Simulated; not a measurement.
## Formation energy of RaAl, relaxed from a CuAu-type start to space group Pm-3m (read at 0.02 Å)

Method: r²SCAN, scalar-relativistic; no spin polarisation; PAW, 600 eV, Γ-centred 8×8×8 mesh, 0.05 eV Gaussian smearing; PAW files: the program's generated set soft_2.

This is a trial structure made by placing the elements on a prototype's sites, so it needn't be the stable form.

It takes space group Pm-3m (No. 221, cubic). Conventional cell: a = 4.276 Å, b = 4.276 Å, c = 4.276 Å, α = 90.00°, β = 90.00°, γ = 90.00°. Around Ra (site symmetry m-3m) lie 8 Al at 3.70 Å. Al (site symmetry m-3m) has 8 Ra at 3.70 Å as nearest neighbours. (Shells end 15 % past the nearest neighbour.)

The elements were computed in their standard states with the same datasets, cutoff and functional (metals past bismuth relaxed, though not below 94.5 % of their measured volumes, the rest of the way estimated from pressure and bulk modulus). Absolute energies hang on the potentials; compare differences alone.

Energy of the relaxed cell (2 atoms, smearing extrapolated to zero): -15907.666 eV. Elements, in eV/atom: Ra -15367.428, Al -540.408.

Task: What is the formation energy?

Result: [-15907.666 − (1 × -15367.428 + 1 × -540.408)] / 2 = 0.08 eV/atom, or 8 kJ per mole of atoms.

The value is for 0 K, without zero-point energy. A positive value means that this structure is unstable even against the elements at this level.

The calculation's cell holds 23 valence electrons, an odd number. Without magnetic order each band takes two, so one stays part-filled and the crystal must be a metal.

Spin–orbit coupling, which matters for such heavy elements, is left out.

Wall time of the runs with 2 atoms in the input, where recorded: r2SCAN fixed-volume relaxation (5 runs), 11 to 14 s each; r2SCAN single point, 16 s. They ran on 2 threads (processor not recorded). This isn't a like-for-like benchmark. The program was a development build.
